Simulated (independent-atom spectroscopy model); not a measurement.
## Er₂Si₂O₇: X-ray fluorescence

Material: Er₂Si₂O₇, density 5.975 g/cm³ (from a DFT-relaxed cell). Calculated with the Sherman equation for a thick sample under monochromatic light: primary fluorescence only, ideal detector. Only a fixed set of main lines is modelled (Kα, Kβ; from Sc Lℓ, Lη, Lα, Lβ1-4,6,15, Lγ1-3; from Gd Mα and Mβ, which are rough), and Siegbahn partners within 80 eV are merged at their weighted mean. Lines under 1 keV or 0.3 % are left out.

Conditions: 15 keV photons, incidence 45°, take-off 45° from the surface.

| energy (keV) | assignment | relative intensity | depth (μm) |
| --- | --- | --- | --- |
| 1.405 | Er Mα1,2 | 1.7 | 0.79 |
| 1.449 | Er Mβ | 0.30 | 0.37 |
| 6.151 | Er Lℓ | 3.5 | 4.4 |
| 6.944 | Er Lα1,2 | 100.0 | 5.5 |
| 7.058 | Er Lη | 1.7 | 5.6 |
| 7.745 | Er Lβ4 | 12.5 | 6.5 |
| 7.811 | Er Lβ1 | 74.0 | 6.6 |
| 7.909 | Er Lβ6 | 1.2 | 6.7 |
| 7.939 | Er Lβ3 | 17.7 | 6.7 |
| 8.189 | Er Lβ2,15 | 21.9 | 7.1 |
| 9.088 | Er Lγ1 | 9.4 | 4.7 |
| 9.412 | Er Lγ2,3 | 4.5 | 4.1 |

The depth is the 1/e sampling depth of each line in this geometry.

No peak is listed for Si, O: its lines are not excited, lie outside the range or fall under the cut.
